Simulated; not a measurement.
## Be as a free-standing sheet: computed properties

Be:
```
Be
1.0
    2.12917     0.00000     0.00000
   -1.06458     1.84391     0.00000
    0.00000     0.00000    26.00000
Be
1
Cartesian
  0.00000   0.00000  13.00000
```
Free-standing layer in the xy plane with vacuum along z and no interaction between images.

Method: PBE in a plane-wave PAW code. Lattice and atoms are relaxed at this level; other levels are named.

Structure:

```
Item                                        Result
-------------------------------------  -----------
In-plane lattice                       a = 2.129 Å
Distance between the outermost nuclei       0.00 Å
```

Electronic structure:

```
Quantity                 Value
--------------------  --------
Electronic character  metallic
Work function          4.83 eV
```

Space group P6/mmm (flat triangular-type). The layer was typed in or built on a layer type; whether it exists free-standing was not checked. It is flat by the symmetry kept. Symmetry was held in the PBE relaxation; its stability against distortions is not shown here.

Potentials: the later of the program's two PAW sets.
